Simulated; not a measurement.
The relaxed structure here is a generated cell of TiC: the first start was made by placing the elements on the sites of a structure type, and the end was not matched to a known phase here, so it may be hypothetical. Known forms of TiC include space group No. 225.

A relaxed structure of TiC. Space group P6₃/mmc (No. 194), NiAs type. Level of theory: PBEsol (plane waves to 420 eV, PAW, scalar-relativistic).

```cif
data_C2Ti2
_chemical_formula_sum 'Ti2 C2'
_space_group_name_H-M_alt 'P 1'
_space_group_IT_number 1
_cell_length_a 3.13242
_cell_length_b 3.13242
_cell_length_c 4.64953
_cell_angle_alpha 90.000
_cell_angle_beta 90.000
_cell_angle_gamma 120.000
loop_
_space_group_symop_operation_xyz
  'x, y, z'
loop_
_atom_site_label
_atom_site_type_symbol
_atom_site_fract_x
_atom_site_fract_y
_atom_site_fract_z
_atom_site_occupancy
Ti1 Ti 0.33333 0.66667 0.75000 1
Ti2 Ti 0.66667 0.33333 0.25000 1
C1 C 0.00000 0.00000 0.00000 1
C2 C 0.00000 0.00000 0.50000 1
```

| Quantity | Result |
|---|---|
| Volume per atom | 9.88 Å³ |
| Density | 5.03 g/cm³ |
| Band gap | no gap (metallic) |
| Density of states at the Fermi level | about 0.11 states/eV/atom (0.05 eV Fermi–Dirac broadening, 17×17×10 k-mesh) |
| Shortest distances | C–Ti 2.15 Å; C–C 2.32 Å; Ti–Ti 2.95 Å |
| k-mesh | 17×17×10 |

No spin polarisation in the result.

It was reached from a disturbed copy of a Pm-3m (No. 221) cell (CsCl type), against which it lies -1.04 eV/atom.
